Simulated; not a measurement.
The relaxed structure here is a generated cell of Mo2C: the first start was made by placing the elements on the sites of a structure type, and the end was not matched to a known phase here, so it may be hypothetical.

One stationary structure of Mo₂C. Space group I4₁/amd (No. 141). The numbers are results of PBE (plane waves to 420 eV, PAW, scalar-relativistic), not measurements.

Space group I4₁/amd, origin choice 1 (No. 141); a = b = 4.2991 Å, c = 8.0766 Å, α = β = γ = 90.00°

```csv
atom,site,symmetry,x,y,z
Mo,8e,2mm.,0.0000,0.0000,0.2555
C,4a,-4m2,0.0000,0.0000,0.0000
```
(The calculation used a cell of 6 atoms; values per cell refer to that cell.)

- Volume per atom: 12.44 Å³
- Band gap: no gap (metallic)
- Density of states at the Fermi level: about 0.50 states/eV/atom (0.05 eV Fermi–Dirac broadening, 15×15×15 k-mesh)
- Shortest distances: C–Mo 2.06 Å; Mo–Mo 2.89 Å; C–C 2.95 Å
- k-mesh: 15×15×15

Band energies at high-symmetry points (eV from the Fermi level; labels of this space group; no spin-orbit coupling), from −5 eV up to 1.7 eV:

| point | energies |
|---|---|
| Γ | -4.83 -4.63 -4.55 -4.34 -4.34 -3.99 -3.99 -3.80 -3.72 -1.68 -1.68 -0.99 0.01 0.63 1.01 1.01 1.28 1.28 |
| X | -2.27 -2.27 -2.25 -2.25 -1.32 -1.32 -1.02 -1.02 0.45 0.45 |
| P | -2.62 -2.62 -2.04 -2.04 -1.04 -1.04 -0.95 -0.95 1.26 1.26 1.63 1.63 |
| N | -4.98 -4.20 -3.13 -2.84 -2.48 -2.45 -1.64 -1.48 -0.46 -0.15 0.27 0.28 1.18 |
| M | -4.91 -4.91 -4.51 -4.51 -4.15 -4.15 -3.64 -3.64 -3.08 -3.08 -1.98 -1.98 0.56 0.56 0.89 0.89 1.39 1.39 |
| S | -4.80 -4.52 -3.89 -3.79 -3.49 -3.18 -2.72 -2.11 -0.69 -0.52 -0.32 0.19 0.41 1.20 1.44 |
| S0 | -4.80 -4.52 -3.89 -3.79 -3.49 -3.18 -2.72 -2.11 -0.69 -0.52 -0.32 0.19 0.41 1.20 1.44 |
| R | -2.73 -2.73 -2.09 -2.09 -1.86 -1.86 -1.00 -1.00 0.91 0.91 1.57 1.57 |

No spin polarisation in the result.

The run could not lose the symmetry of its start; a randomly shaken copy of 12 atoms returns to this structure.
